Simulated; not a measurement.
CrC₈:
```xyz
9
Lattice="4.9939 0.0000 0.0000 -2.4970 4.3249 0.0000 0.0000 0.0000 3.6357" Properties=species:S:1:pos:R:3 pbc="T T T"
C      0.0000     1.4542     0.0000
C     -1.2376     3.5978     0.0000
C      2.4970     1.4416     0.0000
C      1.2376     3.5978     0.0000
C      1.2594     0.7271     0.0000
C      0.0000     2.8832     0.0000
C      3.7346     0.7271     0.0000
C      2.4970     2.8707     0.0000
Cr     0.0000     0.0000     1.8178
```
The run is spin-polarised; directions of the spins, atom by atom: 0 0 0 0 0 0 0 0 ↑.

Relaxed with PBE+D3(BJ). Special points in fractions of this cell's reciprocal vectors: Γ (0.000, 0.000, 0.000); M (0.500, 0.000, 0.000); K (0.333, 0.333, 0.000); A (0.000, 0.000, 0.500); L (0.500, 0.000, 0.500); H (0.333, 0.333, 0.500).

Q: List the band energies nearest the Fermi level at these points for PBE+D3(BJ) in a plane-wave PAW code.

A: In eV from the Fermi level; about four levels below and three above (degenerate sets whole), none deeper than 8.9 eV; points with the same levels are listed once.

```csv
k,below,above
Γ ↑,-3.13 -2.42 -1.55 -1.55,0.38 0.38 0.54
M ↑,-2.05 -1.69 -1.47 -1.41,0.95 1.17 2.75
K ↑,-2.70 -2.70 -1.84 -1.48 -1.48,1.07 1.07 3.44 3.44
A ↑,-2.60 -0.80 -0.80 -0.28,1.51 1.51 5.27 5.27
L ↑,-2.02 -1.23 -0.76 -0.63,0.53 2.27 4.83
H ↑,-0.68 -0.68 -0.62 -0.62,4.00 4.87 4.87
Γ ↓,-4.62 -4.62 -3.09 -0.32,0.14 0.14 0.75
M ↓,-6.52 -5.47 -3.72 -0.29,0.35 0.91 1.22
K ↓,-6.84 -6.84 -6.79 -2.20 -2.20,0.70 1.17 1.17
A ↓,-4.08 -2.29 -2.29 -1.18,1.58 1.72 1.72
L ↓,-6.47 -5.50 -5.13 -1.45,0.61 0.83 1.16
H ↓,-7.64 -7.64 -2.88 -2.88,0.89 1.23 1.23
```

Space group P6/mmm. A made-up cell: these elements were put on the sites of a structure type; neither database checked (COD, Materials Project) lists it. Its standing as an ambient phase is unchecked. The cell was relaxed with PBE+D3(BJ) under the symmetry of its start; its stability against distortions is not shown here. The final state is ferromagnetic, chosen from 5 collinear starts compared on coarse meshes (ties went to the first, and starts can fall back to one state), not a proven ground state.

Potentials: the later of the program's two PAW sets.
